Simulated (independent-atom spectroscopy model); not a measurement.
## K₂LiAlH₆: photoelectron survey

Material: K₂LiAlH₆, density 1.633 g/cm³ (from a DFT-relaxed cell). Simulated survey. Each area is atoms × Dirac-Hartree-Slater cross section × dipole angular factor (unpolarised light) × TPP-2M mean free path, with flat transmission and tabulated elemental binding energies, so there are no chemical shifts. The TPP-2M gap parameter is set to 0, which shortens the paths if the solid is an insulator. Listed are full shells bound by more than 14 eV, with kinetic energy above 150 eV and area above 1 % of the strongest (a doublet is listed only if both partners pass the cuts on binding and kinetic energy, and then whole if its stronger partner passes 1 %); Auger lines and the 2s levels of N, O and F are left out, and shallow levels are bands in real solids.

Conditions: photon energy 1253.6 eV, 54.7° between source and analyser.

```tsv
binding energy (eV)	assignment	relative intensity
18.3	K 3p	16.5
34.8	K 3s	11.3
54.7	Li 1s	1.3
72.6	Al 2p	12.6
117.8	Al 2s	14.7
294.6	K 2p3/2	100.0
297.3	K 2p1/2	51.1
378.6	K 2s	70.0
```

Question: How do the shares of the listed intensity compare with the atomic fractions?

Answer: K: 89.7 % of the intensity, 20.0 % of the atoms; Al: 9.8 % of the intensity, 10.0 % of the atoms; Li: 0.5 % of the intensity, 10.0 % of the atoms. Subshell cross sections and mean free paths differ from peak to peak. No peak is listed for H (not excited, outside the range or under the cut).
